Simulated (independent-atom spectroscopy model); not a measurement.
# X-ray fluorescence of La₂Pt₂O₇

Material: La₂Pt₂O₇, density 8.841 g/cm³ (from a DFT-relaxed cell). Calculated with the Sherman equation for a thick sample under monochromatic light: primary fluorescence only, ideal detector. Only a fixed set of main lines is modelled (Kα, Kβ; from Sc Lℓ, Lη, Lα, Lβ1-4,6,15, Lγ1-3; from Gd Mα and Mβ, which are rough), and Siegbahn partners within 80 eV are merged at their weighted mean. Lines under 1 keV or 0.3 % are left out.

Conditions: 17.479 keV photons, incidence 45°, take-off 45° from the surface.

```csv
energy (keV),assignment,relative intensity,depth (μm)
2.050,"Pt Mα1,2",2.3,0.53
2.127,Pt Mβ,1.2,0.55
4.649,"La Lα1,2",4.0,1.4
5.042,La Lβ1,2.8,1.7
5.062,La Lβ4,0.62,1.7
5.143,La Lβ3,0.98,1.7
5.384,"La Lβ2,15",0.89,1.9
5.792,La Lγ1,0.47,1.7
6.069,"La Lγ2,3",0.35,1.6
8.266,Pt Lℓ,4.3,2.9
9.362,Pt Lα2,11.2,3.6
9.443,Pt Lα1,100.0,3.7
9.975,Pt Lη,1.9,4.0
10.840,Pt Lβ6,1.7,4.6
10.854,Pt Lβ4,7.5,4.6
11.071,Pt Lβ1,82.9,4.8
11.235,Pt Lβ3,9.3,4.9
11.248,"Pt Lβ2,15",27.3,4.9
12.942,Pt Lγ1,15.3,4.5
13.273,Pt Lγ2,1.9,4.7
13.361,Pt Lγ3,2.1,4.1
```

The depth is the 1/e sampling depth of each line in this geometry.

No peak is listed for O: its lines are not excited, lie outside the range or fall under the cut.
